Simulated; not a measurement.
CdSe with Ba replacing Cd: gradients before and after relaxing the atoms

Start: a supercell of CdSe (wurtzite type, P6_3mc) built from a COD entry (the entry's cell lengths or inner coordinates differ somewhat from later room-temperature determinations), with all atoms left at the host's positions.

Space group P3m1 (No. 156); a = 8.6000, c = 14.0400 Å, γ = 120.00°.

| site | Wyckoff | site symmetry | x | y | z |
| --- | --- | --- | --- | --- | --- |
| Ba | 1a | 3m. | 0.0000 | 0.0000 | 0.0000 |
| Cd2 | 1a | 3m. | 0.0000 | 0.0000 | 0.5000 |
| Cd3 | 3d | .m. | 0.0000 | 0.5000 | 0.0000 |
| Cd4 | 3d | .m. | 0.0000 | 0.5000 | 0.5000 |
| Cd9 | 3d | .m. | 0.1667 | 0.8333 | 0.2500 |
| Cd10 | 3d | .m. | 0.1667 | 0.8333 | 0.7500 |
| Cd15 | 1c | 3m. | 0.6667 | 0.3333 | 0.2500 |
| Cd16 | 1c | 3m. | 0.6667 | 0.3333 | 0.7500 |
| Se17 | 1a | 3m. | 0.0000 | 0.0000 | 0.1925 |
| Se18 | 1a | 3m. | 0.0000 | 0.0000 | 0.6925 |
| Se19 | 3d | .m. | 0.0000 | 0.5000 | 0.1925 |
| Se20 | 3d | .m. | 0.0000 | 0.5000 | 0.6925 |
| Se25 | 3d | .m. | 0.1667 | 0.8333 | 0.4425 |
| Se26 | 3d | .m. | 0.1667 | 0.8333 | 0.9425 |
| Se31 | 1c | 3m. | 0.6667 | 0.3333 | 0.4425 |
| Se32 | 1c | 3m. | 0.6667 | 0.3333 | 0.9425 |

One atom of each set is listed.

Level of theory: DFT, PBE, plane waves and PAW, scalar-relativistic, 420 eV cutoff, Γ-centred 3×3×2 k-points, Fermi–Dirac smearing 0.01 eV.

The largest force at the start is 3.8 eV/Å. Relaxing the ions at fixed cell moves them by 0.952 Å at most (atom 17, Se) and 0.273 Å rms.

```tsv
site	moved (Å)	first shell before	first shell after	V_zz before (10²¹ V/m²)	η before
Ba	0.643	4 Se at 2.61–2.70 Å	4 Se at 3.01 Å	2.36	0.00
Cd3	0.180	4 Se at 2.61–2.70 Å	4 Se at 2.59–2.69 Å	3.16	0.38
Cd4	0.143	4 Se at 2.61–2.70 Å	4 Se at 2.60–2.62 Å	2.92	0.00
Cd9	0.249	4 Se at 2.61–2.70 Å	4 Se at 2.61–2.66 Å	2.68	0.04
Cd10	0.169	4 Se at 2.61–2.70 Å	4 Se at 2.61–2.63 Å	3.23	0.03
Cd15	0.134	4 Se at 2.61–2.70 Å	4 Se at 2.65 Å	2.82	0.00
Cd16	0.225	4 Se at 2.61–2.70 Å	4 Se at 2.61–2.62 Å	3.22	0.00
Se17	0.952	3 Cd at 2.61 Å, 1 Ba at 2.70 Å	4 Cd at 2.66–3.06 Å, 1 Ba at 3.01 Å	-20.0	0.00
Se18	0.289	4 Cd at 2.61–2.70 Å	4 Cd at 2.61–2.72 Å	-0.97	0.00
Se19	0.160	4 Cd at 2.61–2.70 Å	4 Cd at 2.64–2.69 Å	-1.74	0.25
Se25	0.147	4 Cd at 2.61–2.70 Å	4 Cd at 2.61–2.63 Å	-1.47	0.01
Se26	0.241	3 Cd at 2.61–2.70 Å, 1 Ba at 2.61 Å	3 Cd at 2.59–2.63 Å, 1 Ba at 3.01 Å	-20.3	0.08
Se31	0.189	4 Cd at 2.61–2.70 Å	4 Cd at 2.62–2.65 Å	-1.27	0.00
Se32	0.130	4 Cd at 2.61–2.70 Å	4 Cd at 2.61–2.65 Å	-1.74	0.00
```

Task: What are V_zz and η after the relaxation?

Result: 

```
site  V_zz after  η after  change of V_zz
  Ba      -15.22     0.00          -17.58
 Cd3        5.76     0.33           +2.60
 Cd4        1.90     0.66               –
 Cd9       -4.77     0.68           -7.45
Cd10        3.35     0.31           +0.12
Cd15        1.29     0.00           -1.53
Cd16       -3.04     0.00           -6.26
Se17       -20.7     0.00           -0.67
Se18       -3.02     0.00           -2.05
Se19        2.16     0.28               –
Se25       -4.52     0.02               –
Se26      -17.36     0.01           +2.93
Se31        3.24     0.00           +4.51
Se32       -0.81     0.00           +0.93
```

The largest change of V_zz along a kept axis is on Ba, from 2.36 to -15.22. Where |V_zz| stays above 0.1 and the axes keep their order, η moves most on Cd9, from 0.04 to 0.68. On Cd3 V_xx and V_yy change places (or their axes turn by over 50°), so the two values of η hide a larger change. V_zz changes sign on Cd16 (same axis), Cd9 (axis turned by 31°), Ba (same axis), Se31 (same axis). On Cd4, Se19, Se25 the largest principal value lies along another axis in the second run, so the two V_zz can't be compared directly. The table leaves out 2 of the 16 sites, with |V_zz| up to 3.61; their tensors move by 1.73 at most along any direction. The statements above cover all sites. The host's own positions weren't relaxed first, so part of the change far from the defect can be the host's relaxation.

The defect repeats with the cell of 32 atoms, so it feels its images: sites between two images don't show the values beside a lone defect, and zeros or small values of η there can come from the images' arrangement. Cd and Se carry a gradient in the pure host already, so the values there aren't the defect's effect alone. Without spin–orbit coupling (the program notes it for Ba and Cd) the gradients can shift by some per cent, and by up to a factor of two, as the program warns.
Before: With a gap of 0.9 eV on this mesh, small gradients can still move by 0.1 × 10²¹ V/m² or more as the k-mesh gets denser. The cell keeps the host's lattice, where the PBE pressure is 5 GPa. The neighbours have not yet relaxed around the defect (largest force 3.8 eV/Å), so the values at and beside it are those of a strained start, not of the defect in a real crystal.
After: The relaxation keeps the site symmetry 3m of the start, so the impurity can move only along its axis; a start off the site could end lower. With a gap of 0.7 eV on this mesh, small gradients can still move by 0.1 × 10²¹ V/m² or more as the k-mesh gets denser.

Cost: of two timed runs behind this (inputs of 32 atoms), the shorter took 37 s of wall time and the longer 2.7 min, on 4 threads of AMD EPYC 9R45 (Zen 5). Launch command: `dft run input.yaml --threads 4 --pin off --max-ram 8192MiB --backend cpu --events-out ev --progress --plain --runs-dir out`. The machines were shared, and the program was a development build.
